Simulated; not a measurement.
HfGe2N4:
```yaml
crystal:
  lattice:
    - [3.13334, 0.00000, 0.00000]
    - [-1.56667, 2.71355, 0.00000]
    - [0.00000, 0.00000, 41.00000]
  atoms:
    - { symbol: N, position: [0.33333, 0.66667, 0.41288] }
    - { symbol: Ge, position: [0.66667, 0.33333, 0.42630] }
    - { symbol: N, position: [0.66667, 0.33333, 0.47156] }
    - { symbol: Hf, position: [0.00000, 0.00000, 0.50000] }
    - { symbol: N, position: [0.33333, 0.66667, 0.52844] }
    - { symbol: Ge, position: [0.33333, 0.66667, 0.57370] }
    - { symbol: N, position: [0.66667, 0.33333, 0.58712] }
```
The layer is periodic in x and y and isolated along z.

Relaxed with r²SCAN+D4.

**Question.** All from r²SCAN+D4 in a plane-wave PAW code, unless another level is named. Give the electron affinity (Kohn–Sham).

**Answer.** 4.78 eV.

**Question.** Give the ionisation potential (Kohn–Sham).

**Answer.** 6.55 eV.

**Question.** Give the gap with spin–orbit coupling.

**Answer.** 1.74 eV.

**Question.** Predict the electron effective mass, in the valley at the M point (0, 1/2, 0) in fractional coordinates, along Cartesian x and y.

**Answer.** 0.23 along x, 1.3 along y (mₑ).

**Question.** Next, the HSE06 gap on the r²SCAN+D4 cell?

**Answer.** 2.47 eV.

Space group P-3m1 (MA2Z4 (octahedral core, outer Z over the far inner Z)-type). The layer was typed in or built on a layer type; whether it exists free-standing was not checked. The cell was relaxed with r²SCAN+D4 under the symmetry of its start; its stability against distortions is not shown here. No spin polarisation was allowed. Scalar-relativistic: spin–orbit coupling is off unless named, which matters more the heavier the elements.

Potentials: the later of the program's two PAW sets.
